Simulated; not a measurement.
AlGa3N4:
```yaml
crystal:
  lattice:
    - [3.16467, 0.00000, 0.00000]
    - [-1.58233, 2.74068, 0.00000]
    - [0.00000, 0.00000, 10.28331]
  atoms:
    - { symbol: Ga, position: [0.66667, 0.33333, 0.00288] }
    - { symbol: N, position: [0.66667, 0.33333, 0.19292] }
    - { symbol: Ga, position: [0.00000, 0.00000, 0.25549] }
    - { symbol: N, position: [0.00000, 0.00000, 0.44560] }
    - { symbol: Ga, position: [0.66667, 0.33333, 0.50855] }
    - { symbol: N, position: [0.66667, 0.33333, 0.69911] }
    - { symbol: Al, position: [0.00000, 0.00000, 0.75487] }
    - { symbol: N, position: [0.00000, 0.00000, 0.93926] }
```

Cartesian axes are those of the cell as given.

### Question
Give the proper piezoelectric stress tensor with relaxed ions from the unnamed program at the PBEsol level (PAW).

### Answer
In C/m², rows x, y, z, Voigt columns; mesh uncertainty up to 0.00.
```
 0.00   0.00   0.00   0.00  -0.31  -0.01
-0.01   0.01   0.00  -0.31   0.00   0.00
-0.48  -0.48   0.93   0.00   0.00   0.00
```

The elastic tensor of the same run (GPa):

|  | 1 | 2 | 3 | 4 | 5 | 6 |
|---|---|---|---|---|---|---|
| 1 | 352 | 130 | 95.2 | -1.0 | 0.0 | 0.0 |
| 2 | 130 | 352 | 95.2 | 1.0 | 0.0 | 0.0 |
| 3 | 95.2 | 95.2 | 381 | 0.0 | 0.0 | 0.0 |
| 4 | -1.0 | 1.0 | 0.0 | 94.2 | 0.0 | 0.0 |
| 5 | 0.0 | 0.0 | 0.0 | 0.0 | 94.2 | -1.0 |
| 6 | 0.0 | 0.0 | 0.0 | 0.0 | -1.0 | 111 |

### Question
Convert to strain constants d = e·S.

### Answer
In pC/N:
```
 0.0   0.0   0.0   0.0  -3.3  -0.2
-0.1   0.1   0.0  -3.3   0.0   0.0
-1.6  -1.6   3.3   0.0   0.0   0.0
```

Space group P3m1. The start of the workflow was typed in or built on a structure type; neither database checked (COD, Materials Project) lists it. Its standing as an ambient phase is unchecked. The PBEsol relaxation kept the symmetry of its start; its stability against distortions is not shown here. Signs of piezoelectric constants follow the polarity of the cell as given.

Potentials: the earlier of the program's two PAW sets. The files were generated under PBE; for other functionals the program regenerates the frozen cores, and for LDA and PBEsol the local potential too.
